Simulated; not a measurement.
A starting guess for Zr:

```
CELL_PARAMETERS angstrom
     -1.81000     1.81000     1.81000
      1.81000    -1.81000     1.81000
      1.81000     1.81000    -1.81000
ATOMIC_POSITIONS crystal
  Zr 0.00000 0.00000 0.00000
```

### Question
What pressure does LDA (plane waves, PAW) find here?

### Answer
-9.7 GPa.

### Question
Cell and atoms are relaxed under the start's symmetry. What changes?

### Answer
The volume shrinks by 10.9 % and the energy changes by -85 meV/atom; space group Im-3m. Structure at the end of this first relaxation, on a 13×13×13 k-mesh:
```
CELL_PARAMETERS angstrom
     -1.74155     1.74155     1.74155
      1.74155    -1.74155     1.74155
      1.74155     1.74155    -1.74155
ATOMIC_POSITIONS crystal
  Zr 0.00000 0.00000 0.00000
```

This is a known high-temperature phase of the composition, computed here at zero pressure and temperature. The LDA relaxation kept the symmetry of its start; whether a distortion lowers the energy is not shown. No spin polarisation was allowed.

Potentials: the later of the program's two PAW sets.
